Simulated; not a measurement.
Total density of states per atom from r²SCAN+D4 (plane waves, PAW), in 0.25 eV bins, energy from the Fermi level:

```
E (eV) | states/eV/atom
    -7.85 | ############# 0.42
    -7.60 | ########### 0.35
    -7.35 | ######### 0.30
    -7.10 | ############ 0.39
    -6.85 | ###################### 0.69
    -6.60 | ################# 0.54
    -6.35 | ########################### 0.86
    -6.10 | ######################## 0.78
    -5.85 | ############################## 0.95
    -5.60 | ##################### 0.68
    -5.35 | ##### 0.15
    -5.10 | ##### 0.15
    -4.85 | ###### 0.18
    -4.60 | #### 0.14
    -4.35 | ##### 0.14
    -4.10 | ###### 0.20
    -3.85 | ####### 0.21
    -3.60 | ######### 0.29
    -3.35 | ##### 0.16
    -3.10 | #### 0.12
    -2.85 | ### 0.11
    -2.60 | ####### 0.21
    -2.35 | ############# 0.42
    -2.10 | ######### 0.30
    -1.85 | ###### 0.19
    -1.60 | ###### 0.18
    -1.35 | ######## 0.24
    -1.10 | ############ 0.38
    -0.85 | ########## 0.31
    -0.60 | ######### 0.27
    -0.35 | ########## 0.32
    -0.10 | ########### 0.35
     0.15 | ########### 0.34
     0.40 | ########## 0.32
     0.65 | ########## 0.33
     0.90 | ########## 0.33
     1.15 | ############## 0.44
     1.40 | ###################### 0.69
     1.65 | ########################### 0.87
     1.90 | ################### 0.60
```

### Question
Pick the material that matches.
A) Ta2NO2, M2XT2 MXene (hcp sites)-type layer
B) W2NS2, M2XT2 MXene (mixed sites)-type layer
C) V2N3, prismatic M2X3-type layer
D) Mo2H2NO2, M2XT2 MXene (fcc sites)-type layer

### Answer
D, Mo2H2NO2, M2XT2 MXene (fcc sites)-type layer

Space group P-3m1 (M2XT2 MXene (fcc sites)-type). The layer was typed in or built on a layer type; whether it exists free-standing was not checked. The cell was relaxed with r²SCAN+D4 under the symmetry of its start; whether a distortion lowers the energy is not shown. The workflow began spin-polarised and lost its moments. No Hubbard U is applied. Scalar-relativistic: spin–orbit coupling is off unless named, which matters more the heavier the elements.

Potentials: the later of the program's two PAW sets.
